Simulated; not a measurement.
Nb2NTe2:
```xyz
5
Lattice="3.4266 0.0000 0.0000 -1.7133 2.9675 0.0000 0.0000 0.0000 39.0000" Properties=species:S:1:pos:R:3 pbc="T T F"
Te     0.0000     1.9783    16.3860
Nb     1.7133     0.9892    18.4504
N      0.0000     0.0000    19.5000
Nb     0.0000     1.9783    20.5496
Te     1.7133     0.9892    22.6140
```
The layer is periodic in x and y and isolated along z.

Relaxed with PBE. Special points in fractions of this cell's reciprocal vectors: Γ (0.000, 0.000, 0.000); M (0.500, 0.000, 0.000); K (0.333, 0.333, 0.000).

Q: List the band energies nearest the Fermi level at these points for DFT-PBE with spin–orbit coupling with PAW potentials.

A: In eV from the Fermi level; about four levels below and three above (degenerate sets whole), none deeper than 8.9 eV; points with the same levels are listed once.

| k | below | above |
|---|---|---|
| Γ | -0.62 -0.62 -0.41 -0.41 | 0.03 0.03 0.56 0.56 |
| M | -1.27 -1.27 -1.05 -1.05 | 0.69 0.69 0.90 0.90 |
| K | -0.52 -0.52 -0.48 -0.48 | 1.58 1.58 2.01 2.01 |

Space group P-3m1 (M2XT2 MXene (fcc sites)-type). The layer was typed in or built on a layer type; whether it exists free-standing was not checked. The PBE relaxation kept the symmetry of its start; its stability against distortions is not shown here. The workflow began spin-polarised and lost its moments.

Potentials: the later of the program's two PAW sets.
